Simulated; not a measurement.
InGa: course of a relaxation

The calculation used DFT PBE, scalar-relativistic, plane waves, PAW. (420 eV cutoff, 12×12×10 k-mesh, Gaussian smearing of 0.10 eV, no spin polarisation)

What was changed in ScIn: Sc → Ga on all its sites, cell and atoms relaxed.

Input:

```yaml
crystal:
  lattice:
    - [3.3901192653, 0.0, 0.0]
    - [0.0, 3.3901192653, 0.0]
    - [0.0, 0.0, 4.0648567467]
  atoms:
    - { symbol: Ga, position: [0.0, 0.0, 0.0] }
    - { symbol: In, position: [0.5, 0.5, 0.5] }
basis:
  ecutwfc: 420
kpoints:
  mp_grid: { grid: [12, 12, 10] }
hamiltonian:
  xc: pbe
scf:
  occupations: { method: gaussian, width: 0.1 }
output:
  forces: true
  stress: true
  eigenvalues: true
relax:
  adjacent_minimum: "off"
  f_tol: 0.01
  max_steps: 60
  cell: { stress_tol: 0.1 }
```

F is the free energy. Steps run on the plane waves of an earlier cell, but the last one, and at times one on the way, on a freshly chosen basis, so a repeated geometry can differ a little in energy.

Steps:

```tsv
step	F − F(1) (eV)	largest force component (eV/Å)	V (Å³/atom)	P (GPa)
1	0.0000	0.000	23.359	0.02
2	-0.0027	0.000	23.380	-0.09
3	-0.0062	0.000	23.168	0.14
4	-0.0062	0.000	23.264	-0.04
5	-0.0062	0.000	23.264	-0.04
```

Relaxed structure:

```cif
data_structure
_symmetry_space_group_name_H-M 'P 1'
_symmetry_Int_Tables_number 1
_cell_length_a 3.3193
_cell_length_b 3.3193
_cell_length_c 4.2228
_cell_angle_alpha 90.000
_cell_angle_beta 90.000
_cell_angle_gamma 90.000
_cell_volume 46.53
loop_
_atom_site_label
_atom_site_type_symbol
_atom_site_fract_x
_atom_site_fract_y
_atom_site_fract_z
_atom_site_occupancy
Ga1 Ga 0.00000 0.00000 0.00000 1
In1 In 0.50000 0.50000 0.50000 1
```

It takes space group P4/mmm (No. 123, tetragonal). The conventional cell has a = 3.319 Å, b = 3.319 Å, c = 4.223 Å, α = 90.00°, β = 90.00°, γ = 90.00°. Ga (site symmetry 4/mmm) has 8 In at 3.16 Å and 4 Ga at 3.32 Å as nearest neighbours. In (site symmetry 4/mmm) has 8 Ga at 3.16 Å and 4 In at 3.32 Å as nearest neighbours.

The run converged. The run took of the order of 40 core-seconds.